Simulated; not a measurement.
Input and command of a calculation (plane waves; scalar-relativistic PAW potentials unless the input names others):

```yaml
crystal:
  lattice:
    - [3.3324483527, 0.0, 0.0]
    - [-1.6662241763, 2.8859849302, 0.0]
    - [0.0, 0.0, 16.1279845002]
  atoms:
    - { symbol: Sc, position: [0.6666666667, 0.3333333333, 0.9125449574] }
    - { symbol: Sc, position: [0.3333333333, 0.6666666667, 0.4213656176] }
    - { symbol: Sc, position: [0.3333333333, 0.6666666667, 0.0786343824] }
    - { symbol: Sc, position: [0.6666666667, 0.3333333333, 0.5874550426] }
    - { symbol: Al, position: [0.3333333333, 0.6666666667, 0.75] }
    - { symbol: Al, position: [0.6666666667, 0.3333333333, 0.25] }
    - { symbol: C, position: [0.0, 0.0, -0.0049463993] }
    - { symbol: C, position: [0.0, 0.0, 0.5049463993] }
basis:
  ecutwfc: 420
kpoints:
  mp_grid: { grid: [12, 12, 2] }
hamiltonian:
  xc: gga
scf:
  occupations: { method: gaussian, width: 0.1 }
  max_iter: 60
output:
  forces: true
  eigenvalues: true
  stress: true
```

```bash
dft run input.yaml --threads 1 --pin off --max-ram 2560MiB --backend cpu --events-out ev --progress --plain --runs-dir out
```

What will the program do with this input?

The program refuses it, because of an unknown functional (hamiltonian.xc: "pbe" → "gga"). With the sound run's settings it is accepted.

Abridged log:
```
Error: YAML parse error: error: line 20 column 7: hamiltonian.xc: unknown variant `gga`, expected one of `lda`, `lda-pw`, `pw92`, `pbe`, `pbesol`, `rpbe`, `revpbe`, `blyp`, `pbe0`, `revpbe0`, `b3lyp`, `b3lyp5`, `hse06`, `wpbeh`, `hiss`, `lc_wpbe`, `cam_b3lyp`, `hf`, `r2scan`, `r2scanh`, `r2scan0`, `r2scan50`
  --> <input>:20:7
   |
18 |   mp_grid: { grid: [12, 12, 2] }
19 | hamiltonian:
20 |   xc: gga
   |       ^ hamiltonian.xc: unknown variant `gga`, expected one of `lda`, `lda-pw`, `pw92`, `pbe`, `pbesol`, `rpbe`, `revpbe`, `blyp`, `pbe0`, `revpbe0`, `b3lyp`, `b3lyp5`, `hse06`, `wpbeh`, `hiss`, `lc_wpbe`, `cam_b3lyp`, `hf`, `r2scan`, `r2scanh`, `r2scan0`, `r2scan50`
21 | scf:
22 |   occupations: { method: gaussian, width: 0.1 }
   |
```